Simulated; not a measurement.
An unnamed-code run. Input:

Unnamed-code input:
```yaml
crystal:
  lattice:
    - [4.4531136311, 0.0, 0.0]
    - [0.0, 4.4531136311, 0.0]
    - [0.0, 0.0, 6.2633659839]
  atoms:
    - { symbol: Cd, position: [0.5, 0.0, 0.7675825201] }
    - { symbol: Cd, position: [0.0, 0.5, 0.2324174799] }
    - { symbol: Te, position: [0.0, 0.0, 0.5] }
    - { symbol: Se, position: [0.5, 0.5, 0.0] }
kpoints:
  mp_grid: { grid: [6, 6, 5] }
  band_path:
    path:
      - [[0.0, 0.0, 0.0], [0.0, 0.5, 0.0], [0.5, 0.5, 0.0], [0.0, 0.0, 0.0], [0.0, 0.0, 0.5], [0.0, 0.5, 0.5], [0.5, 0.5, 0.5], [0.0, 0.0, 0.5]]  # Γ-X-M-Γ-Z-R-A-Z
      - [[0.0, 0.5, 0.0], [0.0, 0.5, 0.5]]  # X-R
      - [[0.5, 0.5, 0.0], [0.5, 0.5, 0.5]]  # M-A
      - [VBM, CBM]
    npoints: 12
basis: { xc_grid: 2 }
hamiltonian:
  xc: pbesol
  pseudopotentials: { kind: paw }
scf:
  n_extra_bands: 8
  convergence: { dr2_threshold: 0.0000000001 }
  occupations: { method: fixed }
checkpoint: { write: static.run }
output:
  forces: true
  stress: true
  eigenvalues: true
  cutoff_correction: 700 eV
  dos:
    e_range: [-15.0, 12.0]
    de: 0.05
    nscf_kmesh: { grid: [10, 10, 7] }
    projected: { site_lists: { cell: [Cd, Se, Te] } }
```

Output (shortened):

```
Pseudopotentials: kind: paw
Pseudopotential: Cd, paw, valence charge 20
Pseudopotential: Te, paw, valence charge 16
Pseudopotential: Se, paw, valence charge 16
Functional definition: PBEsol
Crystal: 4 atoms, lattice volume = 124.204 Å³
Basis set: ecut = 420 eV, 2461 PW (Γ), exchange–correlation on 60×60×90 points (8 copies of the dense FFT grid, shifted against one another)
Bands: 44, of which v1, the nominal top of the filled ones, is band 36 counted from 1 (35 counted from 0)
Symmetry: 8 space group operations
Space group: P-4m2 (ITA 115), of the structure as read, at distance tolerance 5.0e-5 Å
k-points: 30 of 180 (time reversal used)
PAW frozen core: Cd, regenerated for the run's functional, and the local potential with it
PAW frozen core: Te, regenerated for the run's functional, and the local potential with it
PAW frozen core: Se, regenerated for the run's functional, and the local potential with it
Initial wavefunctions: pseudopotential atomic-orbital guess
Eigensolver: davidson
Functional: x = pbesol(κ = 0.804, μ = 0.12345679012345678), c = pbesol(β = 0.046)
SCF iter   1: F=—  HF=-28695.700710 eV  |F-HF|=—  |Δ(HF+E_count)|=         —  Δρ=4.00e-3  dr2=2.50e-2  ethr=1.77e-3  ⟨swp⟩=5.1  Hψ=4118  notcnv=0  defer=173
all-band conjugate gradients solve this SCF's bands
preconditioner: auto → Resta (q_TF=auto, 2.491 Å⁻¹)
SCF iter   2: F=—  HF=-28695.694077 eV  |F-HF|=—  |Δ(HF+E_count)|=   6.63e-3  Δρ=1.55e-3  dr2=4.92e-3  ethr=3.47e-5  ⟨swp⟩=2.0  Hψ=2144  notcnv=0  defer=179
SCF iter   3: F=—  HF=-28695.693372 eV  |F-HF|=—  |Δ(HF+E_count)|=   7.05e-4  Δρ=4.85e-4  dr2=5.21e-4  ethr=6.83e-6  ⟨swp⟩=2.0  Hψ=1808  notcnv=0  defer=179
SCF iter   4: F=—  HF=-28695.693570 eV  |F-HF|=—  |Δ(HF+E_count)|=   1.98e-4  Δρ=1.79e-4  dr2=7.16e-5  ethr=7.24e-7  ⟨swp⟩=2.0  Hψ=1833  notcnv=0  defer=179
SCF iter   5: F=—  HF=-28695.693621 eV  |F-HF|=—  |Δ(HF+E_count)|=   5.12e-5  Δρ=6.70e-5  dr2=8.98e-6  ethr=9.95e-8  ⟨swp⟩=2.0  Hψ=2009  notcnv=0  defer=143
SCF iter   6: F=—  HF=-28695.693639 eV  |F-HF|=—  |Δ(HF+E_count)|=   1.86e-5  Δρ=2.72e-5  dr2=1.03e-6  ethr=1.25e-8  ⟨swp⟩=2.0  Hψ=2073  notcnv=0  defer=109
SCF iter   7: F=—  HF=-28695.693643 eV  |F-HF|=—  |Δ(HF+E_count)|=   3.71e-6  Δρ=9.63e-6  dr2=1.12e-7  ethr=1.43e-9  ⟨swp⟩=2.4  Hψ=2148  notcnv=0  defer=97
SCF iter   8: F=—  HF=-28695.693643 eV  |F-HF|=—  |Δ(HF+E_count)|=   1.42e-7  Δρ=2.42e-6  dr2=1.01e-8  ethr=1.55e-10  ⟨swp⟩=2.0  Hψ=2208  notcnv=0  defer=99
SCF iter  11: F=-28695.693643 eV  HF=-28695.693643 eV  |F-HF|=0.00e0  |Δ(HF+E_count)|=  7.28e-11  Δρ=9.70e-8  dr2=9.13e-12  ethr=1.00e-12  ⟨swp⟩=12.3  Hψ=6957  notcnv=0
SCF 1 converged in 11 iterations: F = -28695.693643 eV  dr2 = 9.13e-12
NSCF: frozen V_eff on 40 k-points
NSCF: frozen V_eff on 40 k-points
NSCF: frozen V_eff on 40 k-points
NSCF: frozen V_eff on 16 k-points
NSCF: frozen V_eff on 6 k-points
NSCF: frozen V_eff on 5 k-points
NSCF: frozen V_eff on 5 k-points
NSCF: frozen V_eff on 5 k-points
NSCF: frozen V_eff on 5 k-points
NSCF: frozen V_eff on 5 k-points
NSCF: frozen V_eff on 124 k-points
NSCF: frozen V_eff on 84 k-points
SCF converged after 11 iterations
Free energy (F): -28695.693643 eV
Harris-Foulkes:  -28695.693643 eV  (|F-HF|=0.00e0)
Internal energy: -28695.693643 eV  (E = F + TS)
E sigma→0 (E₀):  -28695.693643 eV
Estimated correction to a cutoff of 700 eV: -0.005277 eV
Fermi energy:    7.390567 eV
--- Per-component energies (eV) ---
  E_band       = -1688.956749
  E_kinetic    = 1309.169442
  E_local      = -11854.856934  (includes V_loc(G=0)·N_el)
  E_nonlocal   = -827.121397
  E_hartree    = 5785.083729
  E_xc         = -577.066401
  E_vxc        = -643.650881  (∫ρ·V_xc dr)
  E_paw        = -14480.864120  (= ΣΔE_a)
  E_vpaw       = -1242.663863  (= ΣTr[D̂ρ^β])
  E_aug_tail   = -0.000758  (compensation charges beyond the density's cutoff)
  E_ewald      = -8052.104390
  E_core_change = 2.067185  (= ΣΔE_core)
  E_smearing   =  0.000000  (= −TS)
  E_closure    = 0.000000  (closes the sum)
  Σ components = -28695.693643   (vs F -28695.693643, Δ=0.00e0)
  [band-id]    e_kinetic+e_local+e_nonlocal+2·e_hartree+e_vxc+e_vpaw+e_augmentation_tail = -1688.956932   (vs E_band -1688.956749, Δ=-1.83e-4)
--- Forces (eV/Å), atoms counted from 1 ---
  atom   1  Cd     0.00000000     0.00000000     0.00003332
  atom   2  Cd     0.00000000     0.00000000    -0.00003332
  atom   3  Te     0.00000000     0.00000000     0.00000000
  atom   4  Se     0.00000000     0.00000000     0.00000000
  max |Σ_I F_I| component: 2.86e-17 eV/Å
--- Stress (GPa, compression-positive) ---
        0.003185       0.000000       0.000000
        0.000000       0.003185       0.000000
        0.000000       0.000000       0.005273
  P = ⅓ Tr σ = 0.0039 GPa (0.039 kbar)
  The stress holds the Pulay correction. Without it, at fixed plane waves, as pw.x and ABINIT print it: P = -0.0235 GPa
  The stress includes an estimate of the error left by incomplete SCF convergence (largest component 0.0001 GPa).
--- Band table (eV; the first three rows and the last of 30) ---
  k-point 0: bands = ["-94.4319", "-94.4319", "-55.5407", "-55.5407", "-55.5301", "-55.5299", "-55.5130", "-55.5130", "-39.6233", "-39.6197", "-39.6065", "-39.6065", "-39.5984", "-28.4402", "-28.4402", "-28.4369", "-28.4227", "-28.4134", "-5.1959", "-3.4527", "-0.7568", "-0.7568", "-0.7501", "-0.5867", "-0.5445", "-0.5445", "-0.4441", "-0.4423", "-0.3939", "-0.0147", "3.1298", "5.3823", "5.3823", "7.3183", "7.3906", "7.3906", "7.7952", "10.1762", "10.4060", "12.5169", "12.5315", "12.5315", "15.5758", "16.1562"]
  k-point 1: bands = ["-94.4319", "-94.4319", "-55.5407", "-55.5407", "-55.5301", "-55.5299", "-55.5130", "-55.5130", "-39.6233", "-39.6197", "-39.6065", "-39.6065", "-39.5984", "-28.4402", "-28.4402", "-28.4369", "-28.4227", "-28.4134", "-5.1839", "-3.4616", "-0.7398", "-0.7398", "-0.7236", "-0.5798", "-0.5663", "-0.5663", "-0.4501", "-0.4389", "-0.3972", "-0.1399", "3.4353", "5.5083", "5.5083", "6.3180", "7.1685", "7.1685", "8.8480", "10.3002", "10.5293", "12.0264", "12.8683", "12.8683", "15.5148", "16.0187"]
  k-point 2: bands = ["-94.4319", "-94.4319", "-55.5407", "-55.5407", "-55.5301", "-55.5299", "-55.5130", "-55.5130", "-39.6233", "-39.6197", "-39.6065", "-39.6065", "-39.5983", "-28.4402", "-28.4402", "-28.4369", "-28.4227", "-28.4134", "-5.1641", "-3.4765", "-0.6959", "-0.6959", "-0.6430", "-0.6179", "-0.6179", "-0.5750", "-0.4592", "-0.4318", "-0.4043", "-0.3556", "4.1685", "5.2359", "5.8060", "5.8060", "6.7306", "6.7306", "9.9628", "10.5950", "10.7009", "11.2807", "13.6848", "13.6848", "14.6015", "14.7841"]
  k-point 29: bands = ["-94.4319", "-94.4319", "-55.5407", "-55.5407", "-55.5300", "-55.5300", "-55.5131", "-55.5130", "-39.6232", "-39.6198", "-39.6066", "-39.6066", "-39.5983", "-28.4405", "-28.4405", "-28.4363", "-28.4214", "-28.4138", "-4.9440", "-3.1850", "-0.6331", "-0.6046", "-0.6046", "-0.5493", "-0.4825", "-0.4825", "-0.4312", "-0.4312", "-0.0364", "0.1795", "3.1829", "3.1829", "5.0314", "5.0836", "5.0836", "5.2303", "11.5930", "11.6378", "11.6378", "11.8678", "13.6004", "13.9743", "14.4829", "14.4829"]
  band table: 44 of 44 bands, residual norms ≤ 1.0e-3 eV
```

Cost: about 60 core-seconds (a rough figure) on shared cores.

The first step of the workflow began from a Materials Project structure, measured or hypothetical; the Crystallography Open Database copy checked does not list it. Whether it is the stable phase at ambient conditions was not checked. The cell was relaxed with PBEsol under the symmetry of its start; of distortions, only those at the zone centre were tested. Scalar-relativistic: spin–orbit coupling is off unless named, which matters more the heavier the elements.

Potentials: the later of the program's two PAW sets.

The unnamed code is a plane-wave DFT program.
